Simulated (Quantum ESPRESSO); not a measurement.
pw.x input (Quantum ESPRESSO 7.5; PBEsol, PseudoDojo standard norm-conserving files, scalar-relativistic):

```
&CONTROL
  calculation = 'scf'
  pseudo_dir = './pseudo'
  outdir = './out'
  tprnfor = .true.
  tstress = .true.
/
&SYSTEM
  ibrav = 0
  nat = 3
  ntyp = 2
  ecutwfc = 86.0
  ecutrho = 344.0
  occupations = 'smearing'
  smearing = 'fd'
  degauss = 0.002
  nbnd = 27
  assume_isolated = '2D'
/
&ELECTRONS
  conv_thr = 3e-10
/
ATOMIC_SPECIES
Se 78.9710 Se.upf
Mo 95.9500 Mo.upf
CELL_PARAMETERS angstrom
  3.268397374879   0.000000000000   0.000000000000
 -1.634198687440   2.830515156308   0.000000000000
  0.000000000000   0.000000000000  16.300000000000
ATOMIC_POSITIONS crystal
Se   0.000000000000   0.000000000000  -0.102033577600
Se   0.000000000000   0.000000000000   0.102033577600
Mo   0.333333333333   0.666666666667   0.000000000000
K_POINTS automatic
12 12 1 0 0 0
```

End of the output:

```
     total energy              =    -625.14385097 Ry
     estimated scf accuracy    <       0.00000003 Ry
     total energy              =    -625.14385097 Ry
     estimated scf accuracy    <          5.4E-09 Ry
     total energy              =    -625.14385097 Ry
     estimated scf accuracy    <          4.6E-10 Ry
[...]
     the Fermi energy is    -4.6212 ev
!    total energy              =    -625.14385097 Ry
     estimated scf accuracy    <          1.2E-11 Ry
     smearing contrib. (-TS)   =      -0.00000000 Ry
     internal energy E=F+TS    =    -625.14385097 Ry
     The total energy is F=E-TS. E is the sum of the following terms:
     one-electron contribution =   -3904.84153292 Ry
     hartree contribution      =    1937.64692392 Ry
     xc contribution           =    -116.47419681 Ry
     ewald contribution        =    1458.52495483 Ry
     convergence has been achieved in  12 iterations
     Forces acting on atoms (cartesian axes, Ry/au):
     atom    1 type  1   force =     0.00000000    0.00000000   -0.00011504
     atom    2 type  1   force =     0.00000000    0.00000000    0.00011504
     atom    3 type  2   force =    -0.00000000   -0.00000000    0.00000000
     Total force =     0.000163     Total SCF correction =     0.000035
     SCF correction compared to forces is large: reduce conv_thr to get better values
```
In a gapped system the printed Fermi energy is only some level inside the gap.

Spin-orbit coupling is not included.

Geometry relaxed with PBEsol.
